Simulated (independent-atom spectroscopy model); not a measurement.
**X-ray reflectivity of MoS₂ / SrTiO₃**

Model calculation of the specular X-ray reflectivity by Parratt recursion with Névot-Croce roughness and Henke factors; no beam divergence or background; θ is the grazing angle of incidence, not 2θ. Photon energy 10000 eV; layers from the top.

| layer | density (g/cm³) | thickness (nm) | roughness of its top (nm) |
| --- | --- | --- | --- |
| MoS₂ | 4.93 | 6.08 | 0.92 |
| SrTiO₃ | 5.12 | substrate | 0.21 |

(θ (°), log₁₀ R): (0.100, -0.01), (0.150, -0.02), (0.200, -0.04), (0.250, -0.18), (0.300, -1.16), (0.350, -1.64), (0.400, -1.99), (0.450, -2.28), (0.500, -2.54), (0.550, -2.77), (0.600, -2.99), (0.650, -3.22), (0.700, -3.44), (0.750, -3.67), (0.800, -3.90), (0.850, -4.13), (0.900, -4.35), (0.950, -4.55), (1.000, -4.73), (1.050, -4.89), (1.100, -5.05), (1.150, -5.23), (1.200, -5.42), (1.250, -5.65), (1.300, -5.91), (1.350, -6.22), (1.400, -6.58), (1.450, -6.95), (1.500, -7.21), (1.550, -7.27), (1.600, -7.25), (1.650, -7.26), (1.700, -7.32), (1.750, -7.44), (1.800, -7.62), (1.850, -7.85), (1.900, -8.12), (1.950, -8.40), (2.000, -8.58), (2.050, -8.60), (2.100, -8.56), (2.150, -8.53), (2.200, -8.52), (2.250, -8.55), (2.300, -8.60), (2.350, -8.66), (2.400, -8.73), (2.450, -8.79), (2.500, -8.85), (2.550, -8.90), (2.600, -8.95)

The reflectivity stays below one half from 0.3° on. Away from its ends the grid shows 2 minima deeper than 0.02 in log₁₀ R, and log₁₀ R is -9.0 at 2.6°.
